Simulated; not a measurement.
MgIn$_{2}$O$_{4}$:
```xyz
14
Lattice="0.0000 4.4754 4.4754 4.4754 0.0000 4.4754 4.4754 4.4754 0.0000" Properties=species:S:1:pos:R:3 pbc="T T T"
In     5.5943     5.5943     5.5943
In     5.5943     3.3566     3.3566
In     3.3566     5.5943     3.3566
In     3.3566     3.3566     5.5943
Mg     2.2377     2.2377     2.2377
Mg     0.0000     0.0000     0.0000
O      7.7776     7.7776     7.7776
O      7.7776     5.6487     5.6487
O      5.6487     7.7776     5.6487
O      5.6487     5.6487     7.7776
O      3.4110     3.4110     3.4110
O      3.4110     5.5399     5.5399
O      5.5399     3.4110     5.5399
O      5.5399     5.5399     3.4110
```

x, y and z are the axes in which the lattice vectors are written.

Q: Give the high-frequency dielectric tensor and the Born effective charge tensors of the independent atoms from DFPT, PBEsol in a plane-wave PAW code.

A: 
ε∞:
```
4.06  0.00  0.00
0.00  4.06  0.00
0.00  0.00  4.06
```
Z* of atom 1 (In), rows: field, columns: displacement, in e:
```
2.97  0.42  0.42
0.42  2.97  0.42
0.42  0.42  2.97
```
Z* of atom 5 (Mg), rows: field, columns: displacement, in e:
```
2.21  0.00  0.00
0.00  2.21  0.00
0.00  0.00  2.21
```
Z* of atom 7 (O), rows: field, columns: displacement, in e:
```
-2.04  -0.02  -0.02
-0.02  -2.04  -0.02
-0.02  -0.02  -2.04
```

Space group Fd-3m (spinel). The cell is a constructed one: a structure type filled with these elements; the Crystallography Open Database copy checked does not list it. Whether it is the stable phase at ambient conditions was not checked. The cell was relaxed with PBEsol under the symmetry of its start; its stability against distortions is not shown here. Scalar-relativistic: spin–orbit coupling is off unless named, which matters more the heavier the elements.

Potentials: the earlier of the program's two PAW sets. The files were generated under PBE; for other functionals the program regenerates the frozen cores, and for LDA and PBEsol the local potential too.
